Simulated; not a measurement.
## Formation energy of AcAs, relaxed from a CuPt-type start to space group Fm-3m (read at 0.02 Å)

The computed numbers are results of PBEsol, scalar-relativistic (no spin polarisation) in a plane-wave PAW code at 600 eV, Γ-centred 8×8×8 mesh, 0.05 eV Gaussian smearing. The datasets are the program's generated set soft_2.

The structure was built from a prototype; whether the compound forms in it isn't claimed.

It takes space group Fm-3m (No. 225, cubic). Conventional cell: a = 6.354 Å, b = 6.354 Å, c = 6.354 Å, α = 90.00°, β = 90.00°, γ = 90.00°. Around Ac (site symmetry m-3m) lie 6 As at 3.18 Å. As (site symmetry m-3m) has 6 Ac at 3.18 Å as nearest neighbours. (Shells end 15 % past the nearest neighbour.)

The elements were computed in their standard states with the same datasets, cutoff and functional (metals past bismuth relaxed, though not below 94.5 % of their measured volumes, the rest of the way estimated from pressure and bulk modulus). Total energies depend on the potentials used, so only differences within one code and one set of settings carry meaning.

Energy of the relaxed cell (2 atoms, smearing extrapolated to zero): -20674.304 eV. Elements, in eV/atom: Ac -15858.377, As -4813.024.

Q: What is the formation energy?

A: [-20674.304 − (1 × -15858.377 + 1 × -4813.024)] / 2 = -1.45 eV/atom, or -140 kJ per mole of atoms.

The value is for 0 K, without zero-point energy. A negative value shows stability against the elements alone, not against other compounds or structures.

Formal charges Ac³⁺, As³⁻ balance and leave closed shells on every ion, yet the run finds no gap: the anions' valence bands overlap the cations' empty bands by 0.1 eV on the mesh. Semilocal functionals make gaps too small, by up to about 1 eV in such compounds, so the real crystal may have a narrow gap or be a semimetal.

Scalar-relativistic only: spin–orbit splittings of the heavy atoms' levels are missing.

Wall time of the runs with 2 atoms in the input, where recorded: PBEsol fixed-volume relaxation (4 runs), 5.5 to 6.3 s each; PBEsol single point, 11 s. They ran on 4 threads of Arm Neoverse V2. Launch command: `dft run input.yaml --threads 4 --pin off --max-ram 4096MiB --backend cpu --events-out ev --progress --plain --runs-dir out`. This isn't a like-for-like benchmark. The hosts were shared with other jobs. The program was a development build.
